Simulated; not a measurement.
CaZr$_{4}$Al$_{2}$Si$_{2}$S$_{4}$: checking an input

System: CaZr$_{4}$Al$_{2}$Si$_{2}$S$_{4}$, an unrelaxed stack of two materials; the cell holds 13 atoms.

Computed with a development build ahead of 0.2.0, DFT, r2SCAN, PAW, plane waves, scalar-relativistic.

```yaml
crystal:
  lattice:
    - [3.848075, 0.017802, -0.076189]
    - [0.033345, 7.300857, 0.130674]
    - [-0.210895, 0.193114, 10.856728]
  atoms:
    - { symbol: Zr, position: [0.245199, 0.345723, 0.190259] }
    - { symbol: Zr, position: [0.248447, 0.096083, 0.455434] }
    - { symbol: Zr, position: [0.72693, 0.926629, 0.223283] }
    - { symbol: Zr, position: [0.751737, 0.685129, 0.498414] }
    - { symbol: S, position: [0.235637, 0.958344, 0.050824] }
    - { symbol: S, position: [0.238958, 0.714612, 0.321001] }
    - { symbol: S, position: [0.728712, 0.55531, 0.086449] }
    - { symbol: S, position: [0.734365, 0.310565, 0.35495] }
    - { symbol: Ca, position: [0.743527, 0.256024, 0.767125] }
    - { symbol: Al, position: [0.258676, 0.873606, 0.642501] }
    - { symbol: Al, position: [0.268026, 0.627976, 0.885082] }
    - { symbol: Si, position: [0.229818, 0.519112, 0.652001] }
    - { symbol: Si, position: [0.239495, 0.977211, 0.887153] }
hamiltonian:
  xc: r2scan
  pseudopotentials: { kind: paw }
basis:
  ecutwfc: 500
kpoints:
  mp_grid: { grid: [4, 2, 2] }
scf:
  occupations: { method: fermi_dirac, width: 0.03 }
  lower_state_search: "off"
  n_extra_bands: 0
  max_iter: 60
output:
  forces: true
  stress: true
```

Command:
```sh
dft run input.yaml --threads 2 --pin off --max-ram 5120MiB --backend cpu --events-out ev --progress --plain --runs-dir out
```

Machine: 2 threads of Intel(R) Xeon(R) 6975P-C (Granite Rapids) (shared host).

Problem. Does the program run this input?

Solution. No, it refuses it: inconsistent input (scf.n_extra_bands, scf.occupations.method): n_bands = 48 leaves no empty band above the 48 bands per channel that the deck's 96 electrons occupy, and the occupations search for the Fermi level (a smearing at a finite width, or tetrahedra): a level found among occupied bands alone can fill a metal as an insulator [...]

Problem. What has to change?

Solution. The setting at fault is “0 bands beyond the filled ones”: with Fermi–Dirac smearing of 0.03 eV and the automatic number of bands the same cell converges in 11 iterations, with no gap on the k-mesh. Changes that cure it: 12 bands beyond the filled ones (11 iterations).
